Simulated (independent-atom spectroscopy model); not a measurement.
Calculated: angle-resolved photoelectron peak ratio of a uniform film on a substrate, with effective attenuation lengths from TPP-2M inelastic mean free paths (nominal band gaps) corrected for elastic scattering by the single-scattering albedo, Dirac-Hartree-Slater cross sections, magic-angle geometry in the dipole approximation. Angles are from the surface normal. Film InSb (5.29 g/cm³) on GaAs (5.32 g/cm³), photon energy 1486.7 eV, peaks Sb 3d5/2 (film) and Ga 2p3/2 (substrate).

Attenuation lengths: 1.99 nm for the film peak in the film, 0.967 nm for the substrate peak in the film and 0.826 nm in the substrate.

Q: The model is R = R∞·[1 − exp(−d/(L_f cos θ))]/exp(−d/(L_s cos θ)), with L_f and L_s the lengths of the film and substrate peaks in the film, and R∞ = 1.106 the ratio of the two bulk signals. How thick is the film?

| emission angle (°) | film/substrate ratio |
| --- | --- |
| 0 | 0.575 |
| 10 | 0.589 |
| 20 | 0.632 |
| 30 | 0.718 |
| 40 | 0.876 |
| 45 | 1.00 |
| 50 | 1.18 |
| 55 | 1.46 |

A: d = 0.63 nm. At normal emission 1 − exp(−d/L_f) = 0.271 and exp(−d/L_s) = 0.521, which gives R ≈ 0.575.
